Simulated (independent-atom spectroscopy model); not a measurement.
X-ray reflectivity of ZrN / Si₃N₄ / SrTiO₃

Simulated: specular X-ray reflectivity by Parratt recursion with Névot-Croce roughness and Henke factors; no beam divergence or background; θ is the grazing angle of incidence, not 2θ. Photon energy 6930.3 eV; layers from the top.

```tsv
layer	density (g/cm³)	thickness (nm)	roughness of its top (nm)
ZrN	6.79	3.19	0.59
Si₃N₄	2.86	3.68	0.74
SrTiO₃	5.12	substrate	0.87
```

```
θ (°)  log₁₀ R
  0.1    -0.01
 0.15    -0.02
  0.2    -0.03
 0.25    -0.05
  0.3    -0.08
 0.35    -0.20
  0.4    -1.22
 0.45    -1.50
  0.5    -1.48
 0.55    -1.47
  0.6    -1.50
 0.65    -1.56
  0.7    -1.65
 0.75    -1.75
  0.8    -1.87
 0.85    -2.00
  0.9    -2.16
 0.95    -2.32
    1    -2.50
 1.05    -2.69
  1.1    -2.89
 1.15    -3.09
  1.2    -3.27
 1.25    -3.44
  1.3    -3.57
 1.35    -3.69
  1.4    -3.79
 1.45    -3.90
  1.5    -4.02
 1.55    -4.14
  1.6    -4.29
 1.65    -4.44
  1.7    -4.60
 1.75    -4.73
  1.8    -4.82
 1.85    -4.86
  1.9    -4.87
 1.95    -4.86
    2    -4.86
 2.05    -4.87
  2.1    -4.89
 2.15    -4.93
  2.2    -4.99
 2.25    -5.06
  2.3    -5.14
 2.35    -5.23
  2.4    -5.33
 2.45    -5.44
  2.5    -5.55
 2.55    -5.67
  2.6    -5.78
 2.65    -5.90
  2.7    -6.01
 2.75    -6.12
  2.8    -6.24
 2.85    -6.35
  2.9    -6.46
 2.95    -6.58
    3    -6.70
 3.05    -6.81
```

The reflectivity stays below one half from 0.4° on. Away from its ends the grid shows 1 minimum deeper than 0.02 in log₁₀ R, and log₁₀ R is -6.8 at 3.05°.
